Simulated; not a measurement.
MgSb2O6:
```
CELL_PARAMETERS angstrom
      4.66744     0.00000     0.00000
      0.00000     4.66744     0.00000
      0.00000     0.00000     9.26454
ATOMIC_POSITIONS crystal
  Mg 0.00000 0.00000 0.00000
  Mg 0.50000 0.50000 0.50000
  Sb 0.50000 0.50000 0.83231
  Sb 0.50000 0.50000 0.16769
  Sb 0.00000 0.00000 0.33231
  Sb 0.00000 0.00000 0.66769
  O  0.69845 0.69845 0.67201
  O  0.30155 0.30155 0.32799
  O  0.80155 0.19845 0.17201
  O  0.19845 0.80155 0.82799
  O  0.30155 0.30155 0.67201
  O  0.69845 0.69845 0.32799
  O  0.19845 0.80155 0.17201
  O  0.80155 0.19845 0.82799
  O  0.31009 0.31009 0.00000
  O  0.68991 0.68991 0.00000
  O  0.18991 0.81009 0.50000
  O  0.81009 0.18991 0.50000
```

This is the r²SCAN-relaxed structure.

### Question
All from plane-wave PAW r²SCAN, unless another level is named. Predict the formation energy from the elements (no fitted shifts).

### Answer
-1.93 eV/atom.

### Question
Next, the band gap?

### Answer
2.11 eV (direct).

### Question
Give the valence-band maximum.

### Answer
at Γ.

Space group P4_2/mnm. The first step of the workflow began from a Materials Project structure, measured or hypothetical; the Crystallography Open Database files this formula in space group No. 136, but the cells were not matched. Its standing as an ambient phase is unchecked. Symmetry was held in the r²SCAN relaxation; its stability against distortions is not shown here. The references are the lowest solids computed at this level, not always the standard phases (solids in place of the gases). Spin–orbit coupling is left out wherever it is not named.

Potentials: the later of the program's two PAW sets.
